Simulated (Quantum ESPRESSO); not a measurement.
# Al6MgGaSP7: one run as intended and one with a planted mistake

A calculation, not a measurement. The program is pw.x of Quantum ESPRESSO 7.5 (plane-wave density functional theory). The cell is made up: 16 atoms on a doubled zincblende/diamond lattice, with randomly drawn elements, strain and displacements, not relaxed. PseudoDojo standard norm-conserving files (v0.5 for PBE, v0.4.1 for LDA and PBEsol) set the functional; there is no spin polarisation, spin-orbit coupling or dispersion term, and the masses in the input are unused placeholders.

Intended input:

```
&control calculation='scf', pseudo_dir='./dojo.nc.sr.pbe.v0_5.standard.upf', outdir='./o', disk_io='low', tprnfor=.true., tstress=.true. /
&system ibrav=0, nat=16, ntyp=5, nbnd=47, ecutwfc=84.00895049, nosym=.true., tot_charge=0,
 occupations='smearing', smearing='fd', degauss=0.0018374661
/
&electrons conv_thr=7.350e-09, electron_maxstep=60, /
ATOMIC_SPECIES
Al 1.0 Al.upf
Ga 1.0 Ga.upf
Mg 1.0 Mg.upf
P 1.0 P.upf
S 1.0 S.upf
CELL_PARAMETERS angstrom
5.6664 -0.063 0.0419
-0.063 5.5874 0.0549
0.0838 0.1098 11.1476
ATOMIC_POSITIONS angstrom
Al -0.0103 0.0084 0.0182
Al -0.0236 2.7669 2.8231
Mg 2.8646 -0.0678 2.8319
Al 2.7622 2.7118 -0.0112
Al 0.0546 0.0474 5.5192
Ga 0.0602 2.9488 8.3701
Al 2.9342 0.0463 8.3402
Al 2.8245 2.8356 5.5605
S 1.3716 1.3988 1.3447
P 1.3573 4.2627 4.1337
P 4.3267 1.3916 4.2727
P 4.2367 4.1546 1.4745
P 1.4245 1.4446 6.965
P 1.5037 4.2567 9.822
P 4.2931 1.4436 9.8256
P 4.2717 4.158 6.9984
K_POINTS automatic
4 4 2 1 1 1
```

The log is shortened where brackets say so; the opening notice, blank lines, dates and the lines on written files are dropped, and the path of the files is cut. It prints rydbergs, bohrs and kilobars, and counts compression as positive stress. Where no state is partly filled, the Fermi energy that it prints is only some level between the filled and the empty states on the mesh, and need not lie in the true gap.

Log of the intended run:

```
     Program PWSCF v.7.5
     Parallel version (MPI & OpenMP), running on       4 processor cores
     Number of MPI processes:                 4
     Threads/MPI process:                     1
     [start-up lines left out]
     bravais-lattice index     =            0
     lattice parameter (alat)  =      10.7089  a.u.
     unit-cell volume          =    2381.0780 (a.u.)^3
     number of atoms/cell      =           16
     number of atomic types    =            5
     number of electrons       =        82.00
     number of Kohn-Sham states=           47
     kinetic-energy cutoff     =      84.0090  Ry
     charge density cutoff     =     336.0358  Ry
     scf convergence threshold =      7.3E-09
     mixing beta               =       0.7000
     number of iterations used =            8  plain     mixing
     Exchange-correlation= PBE
                           (   1   4   3   4   0   0   0)
     [axes and pseudopotential details left out]
   Cartesian axes
     site n.     atom                  positions (alat units)
         1        Al     tau(   1) = (  -0.0018176   0.0014823   0.0032116  )
         2        Al     tau(   2) = (  -0.0041645   0.4882559   0.4981732  )
         3        Mg     tau(   3) = (   0.5054964  -0.0119642   0.4997260  )
         4        Al     tau(   4) = (   0.4874265   0.4785328  -0.0019764  )
         5        Al     tau(   5) = (   0.0096349   0.0083644   0.9739355  )
         6        Ga     tau(   6) = (   0.0106231   0.5203546   1.4770143  )
         7        Al     tau(   7) = (   0.5177782   0.0081702   1.4717381  )
         8        Al     tau(   8) = (   0.4984202   0.5003789   0.9812234  )
         9        S      tau(   9) = (   0.2420369   0.2468367   0.2372900  )
        10        P      tau(  10) = (   0.2395135   0.7522095   0.7294458  )
        11        P      tau(  11) = (   0.7635032   0.2455661   0.7539742  )
        12        P      tau(  12) = (   0.7476215   0.7331339   0.2601949  )
        13        P      tau(  13) = (   0.2513718   0.2549187   1.2290659  )
        14        P      tau(  14) = (   0.2653477   0.7511507   1.7332212  )
        15        P      tau(  15) = (   0.7575740   0.2547422   1.7338565  )
        16        P      tau(  16) = (   0.7537977   0.7337338   1.2349598  )
     number of k points=    16  Fermi-Dirac smearing, width (Ry)=  0.0018
                       cart. coord. in units 2pi/alat
        k(    1) = (   0.1254993   0.1269666   0.1248940), wk =   0.1250000
        k(    2) = (   0.1274070   0.1294859  -0.1293212), wk =   0.1250000
     [further k points left out]
     Dense  grid:   247781 G-vectors     FFT dimensions: (  64,  64, 125)
     Estimated max dynamical RAM per process >     507.56 MB
     Estimated total dynamical RAM >       1.81 GB
     Initial potential from superposition of free atoms
     starting charge      81.9808, renormalised to      82.0000
     Starting wfcs are   70 randomized atomic wfcs
     total cpu time spent up to now is        4.5 secs
     per-process dynamical memory:   355.5 Mb
     Self-consistent Calculation
     iteration #  1     ecut=    84.01 Ry     beta= 0.70
     Davidson diagonalization with overlap
     ethr =  1.00E-02,  avg # of iterations =  4.0
     total cpu time spent up to now is       12.8 secs
     total energy              =    -418.93265278 Ry
     estimated scf accuracy    <       0.82908303 Ry
     iteration #  2     ecut=    84.01 Ry     beta= 0.70
     Davidson diagonalization with overlap
     ethr =  1.01E-03,  avg # of iterations =  5.0
     total cpu time spent up to now is       20.7 secs
     total energy              =    -419.10609902 Ry
     estimated scf accuracy    <       0.34724026 Ry
     [iterations 3 to 12 left out]
     iteration # 13     ecut=    84.01 Ry     beta= 0.70
     Davidson diagonalization with overlap
     ethr =  1.07E-11,  avg # of iterations =  4.9
     total cpu time spent up to now is      111.2 secs
     total energy              =    -419.20933064 Ry
     estimated scf accuracy    <       0.00000002 Ry
     iteration # 14     ecut=    84.01 Ry     beta= 0.70
     Davidson diagonalization with overlap
     ethr =  1.07E-11,  avg # of iterations =  2.0
     total cpu time spent up to now is      117.7 secs
     End of self-consistent calculation
     [lines on levels left out]
     the Fermi energy is     5.4471 ev
!    total energy              =    -419.20933064 Ry
     estimated scf accuracy    <          1.7E-09 Ry
     smearing contrib. (-TS)   =      -0.00000000 Ry
     internal energy E=F+TS    =    -419.20933064 Ry
     The total energy is F=E-TS. E is the sum of the following terms:
     one-electron contribution =    -215.09110393 Ry
     hartree contribution      =     140.01394081 Ry
     xc contribution           =    -105.51892454 Ry
     ewald contribution        =    -238.61324297 Ry
     convergence has been achieved in  14 iterations
     Forces acting on atoms (cartesian axes, Ry/au):
     atom    1 type  1   force =    -0.00765683   -0.02016209   -0.02272334
     atom    2 type  1   force =    -0.00735202    0.03267032    0.00269734
     atom    3 type  3   force =     0.03339807    0.04063702   -0.01804340
     atom    4 type  1   force =     0.03509472    0.02640032    0.01117848
     atom    5 type  1   force =     0.00058066   -0.00572786    0.00771061
     atom    6 type  2   force =    -0.00384744   -0.01650768   -0.00002523
     atom    7 type  1   force =     0.00466715    0.00137572   -0.00948802
     atom    8 type  1   force =     0.00044309    0.00199201   -0.00628257
     atom    9 type  5   force =    -0.00792307    0.00716022    0.00446198
     atom   10 type  4   force =    -0.03125867   -0.05893474    0.04856856
     atom   11 type  4   force =    -0.01439195    0.00755324   -0.00066596
     atom   12 type  4   force =     0.00899537   -0.04536911   -0.02603301
     atom   13 type  4   force =     0.01358724   -0.00584459    0.01036117
     atom   14 type  4   force =    -0.01988822    0.01921145    0.00032211
     atom   15 type  4   force =     0.00784581   -0.00752572   -0.00838626
     atom   16 type  4   force =    -0.01229390    0.02307149    0.00634755
     Total force =     0.140788     Total SCF correction =     0.000137
     Computing stress (Cartesian axis) and pressure
          total   stress  (Ry/bohr**3)                   (kbar)     P=      -26.04
  -0.00020077   0.00011746  -0.00010089          -29.53       17.28      -14.84
   0.00011746  -0.00017097  -0.00009992           17.28      -25.15      -14.70
  -0.00010089  -0.00009992  -0.00015937          -14.84      -14.70      -23.44
     init_run     :      4.29s CPU      4.43s WALL (       1 calls)
     electrons    :    112.48s CPU    113.19s WALL (       1 calls)
     forces       :      1.60s CPU      1.63s WALL (       1 calls)
     stress       :      4.74s CPU      4.86s WALL (       1 calls)
     [timing details left out]
     PWSCF        :   2m 3.23s CPU   2m 4.31s WALL
     JOB DONE.
```

A second run has one planted mistake: the k-point mesh is too coarse. The input lines that differ, file-writing options aside:

```
- 4 4 2 1 1 1
+ 2 2 2 1 1 1
```

Its log:

```
     Program PWSCF v.7.5
     Parallel version (MPI & OpenMP), running on       4 processor cores
     Number of MPI processes:                 4
     Threads/MPI process:                     1
     [start-up lines left out]
     bravais-lattice index     =            0
     lattice parameter (alat)  =      10.7089  a.u.
     unit-cell volume          =    2381.0780 (a.u.)^3
     number of atoms/cell      =           16
     number of atomic types    =            5
     number of electrons       =        82.00
     number of Kohn-Sham states=           47
     kinetic-energy cutoff     =      84.0090  Ry
     charge density cutoff     =     336.0358  Ry
     scf convergence threshold =      7.3E-09
     mixing beta               =       0.7000
     number of iterations used =            8  plain     mixing
     Exchange-correlation= PBE
                           (   1   4   3   4   0   0   0)
     [axes and pseudopotential details left out]
   Cartesian axes
     site n.     atom                  positions (alat units)
         1        Al     tau(   1) = (  -0.0018176   0.0014823   0.0032116  )
         2        Al     tau(   2) = (  -0.0041645   0.4882559   0.4981732  )
         3        Mg     tau(   3) = (   0.5054964  -0.0119642   0.4997260  )
         4        Al     tau(   4) = (   0.4874265   0.4785328  -0.0019764  )
         5        Al     tau(   5) = (   0.0096349   0.0083644   0.9739355  )
         6        Ga     tau(   6) = (   0.0106231   0.5203546   1.4770143  )
         7        Al     tau(   7) = (   0.5177782   0.0081702   1.4717381  )
         8        Al     tau(   8) = (   0.4984202   0.5003789   0.9812234  )
         9        S      tau(   9) = (   0.2420369   0.2468367   0.2372900  )
        10        P      tau(  10) = (   0.2395135   0.7522095   0.7294458  )
        11        P      tau(  11) = (   0.7635032   0.2455661   0.7539742  )
        12        P      tau(  12) = (   0.7476215   0.7331339   0.2601949  )
        13        P      tau(  13) = (   0.2513718   0.2549187   1.2290659  )
        14        P      tau(  14) = (   0.2653477   0.7511507   1.7332212  )
        15        P      tau(  15) = (   0.7575740   0.2547422   1.7338565  )
        16        P      tau(  16) = (   0.7537977   0.7337338   1.2349598  )
     number of k points=     4  Fermi-Dirac smearing, width (Ry)=  0.0018
                       cart. coord. in units 2pi/alat
        k(    1) = (   0.2519524   0.2551928   0.1226804), wk =   0.5000000
        k(    2) = (   0.2538602   0.2577121  -0.1315347), wk =   0.5000000
     [further k points left out]
     Dense  grid:   247781 G-vectors     FFT dimensions: (  64,  64, 125)
     Estimated max dynamical RAM per process >     418.75 MB
     Estimated total dynamical RAM >       1.46 GB
     Initial potential from superposition of free atoms
     starting charge      81.9808, renormalised to      82.0000
     Starting wfcs are   70 randomized atomic wfcs
     total cpu time spent up to now is        2.1 secs
     per-process dynamical memory:   271.8 Mb
     Self-consistent Calculation
     iteration #  1     ecut=    84.01 Ry     beta= 0.70
     Davidson diagonalization with overlap
     ethr =  1.00E-02,  avg # of iterations =  4.0
     total cpu time spent up to now is        4.0 secs
     total energy              =    -418.92046582 Ry
     estimated scf accuracy    <       0.84249342 Ry
     iteration #  2     ecut=    84.01 Ry     beta= 0.70
     Davidson diagonalization with overlap
     ethr =  1.03E-03,  avg # of iterations =  3.0
     total cpu time spent up to now is        5.9 secs
     total energy              =    -419.09194249 Ry
     estimated scf accuracy    <       0.35187818 Ry
     [iterations 3 to 12 left out]
     iteration # 13     ecut=    84.01 Ry     beta= 0.70
     Davidson diagonalization with overlap
     ethr =  2.73E-11,  avg # of iterations =  4.0
     total cpu time spent up to now is       29.9 secs
     total energy              =    -419.19665008 Ry
     estimated scf accuracy    <       0.00000001 Ry
     iteration # 14     ecut=    84.01 Ry     beta= 0.70
     Davidson diagonalization with overlap
     ethr =  1.75E-11,  avg # of iterations =  2.0
     total cpu time spent up to now is       31.5 secs
     End of self-consistent calculation
     [lines on levels left out]
     the Fermi energy is     5.7381 ev
!    total energy              =    -419.19665008 Ry
     estimated scf accuracy    <          2.5E-09 Ry
     smearing contrib. (-TS)   =       0.00000000 Ry
     internal energy E=F+TS    =    -419.19665008 Ry
     The total energy is F=E-TS. E is the sum of the following terms:
     one-electron contribution =    -215.10300206 Ry
     hartree contribution      =     140.05317091 Ry
     xc contribution           =    -105.53357596 Ry
     ewald contribution        =    -238.61324297 Ry
     convergence has been achieved in  14 iterations
     Forces acting on atoms (cartesian axes, Ry/au):
     atom    1 type  1   force =    -0.00780959   -0.02027367   -0.02307691
     atom    2 type  1   force =    -0.00740787    0.03312410    0.00296118
     atom    3 type  3   force =     0.03346365    0.04053799   -0.01784032
     atom    4 type  1   force =     0.03528024    0.02657365    0.01050408
     atom    5 type  1   force =     0.00027368   -0.00553843    0.00801173
     atom    6 type  2   force =    -0.00392177   -0.01672830   -0.00017700
     atom    7 type  1   force =     0.00455688    0.00130852   -0.00935354
     atom    8 type  1   force =     0.00050083    0.00168483   -0.00577124
     atom    9 type  5   force =    -0.00799820    0.00723228    0.00411764
     atom   10 type  4   force =    -0.03143567   -0.05935119    0.04838885
     atom   11 type  4   force =    -0.01409588    0.00758563   -0.00002064
     atom   12 type  4   force =     0.00894425   -0.04546515   -0.02609610
     atom   13 type  4   force =     0.01370187   -0.00594443    0.00992374
     atom   14 type  4   force =    -0.01970479    0.01917698    0.00061299
     atom   15 type  4   force =     0.00790637   -0.00740580   -0.00807596
     atom   16 type  4   force =    -0.01225401    0.02348296    0.00589151
     Total force =     0.141107     Total SCF correction =     0.000168
     Computing stress (Cartesian axis) and pressure
          total   stress  (Ry/bohr**3)                   (kbar)     P=      -25.19
  -0.00017865   0.00011882  -0.00010039          -26.28       17.48      -14.77
   0.00011882  -0.00014832  -0.00009849           17.48      -21.82      -14.49
  -0.00010039  -0.00009849  -0.00018685          -14.77      -14.49      -27.49
     init_run     :      1.88s CPU      1.97s WALL (       1 calls)
     electrons    :     29.21s CPU     29.45s WALL (       1 calls)
     forces       :      0.67s CPU      0.70s WALL (       1 calls)
     stress       :      1.43s CPU      1.46s WALL (       1 calls)
     [timing details left out]
     PWSCF        :     33.28s CPU     33.72s WALL
     JOB DONE.
```

```
                                            intended run  run with the mistake
                          free energy (eV)     -5703.634             -5703.461
                    smearing term -TS (eV)        0.0000                0.0000
                            pressure (GPa)         -2.60                 -2.52
            largest force component (eV/Å)         1.515                 1.526
largest change of a force component (eV/Å)                               0.017
                                iterations            14                    14
```

For scale, a rerun of the intended cell at a cutoff of 1437 eV and k mesh 6 x 6 x 4 moved values by no more than 0.009 eV in energy, 0.02 GPa in stress and 0.006 eV/Å in force.